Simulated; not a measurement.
ZnSnP2 (chalcopyrite, I-42d) at seven volumes, PBEsol in a plane-wave PAW code, shape and atoms relaxed at each. One row is withheld.

| V (Å³/atom) | P (GPa) | gap on the k-mesh (eV) |
|---|---|---|
| 20.278 | ? | ? |
| 20.946 | 5.21 | 1.06 |
| 21.615 | 2.39 | 0.94 |
| 22.283 | 0.00 | 0.80 |
| 22.952 | -2.03 | 0.65 |
| 23.620 | -3.72 | 0.52 |
| 24.289 | -5.16 | 0.39 |

Problem. Fit the shown pressures and predict the withheld one.

Solution. P = (3/2)B₀(x^(7/2) − x^(5/2))[1 + (3/4)(B′ − 4)(x − 1)] with x = (V₀/V)^(2/3). Least squares on the six rows gives V₀ = 22.282 Å³/atom, B₀ = 73.0 GPa, B′ = 4.63. At V = 20.278, x = 1.0648 and P = 8.56 GPa. The run itself gave 8.54 GPa.

Problem. Do the same for the gap.

Solution. A parabola in y = ln(V/V₀) gives E_g = 0.80 + (-4.5)y + (-3)y² eV; at y = -0.0942 that is 1.20 eV. The run gave 0.99 eV, so one smooth curve does not hold; the edges may move to other bands or points.

Symmetry was held in the PBEsol relaxation. Scalar-relativistic: spin–orbit coupling is off unless named, which matters more the heavier the elements.

Potentials: the later of the program's two PAW sets.
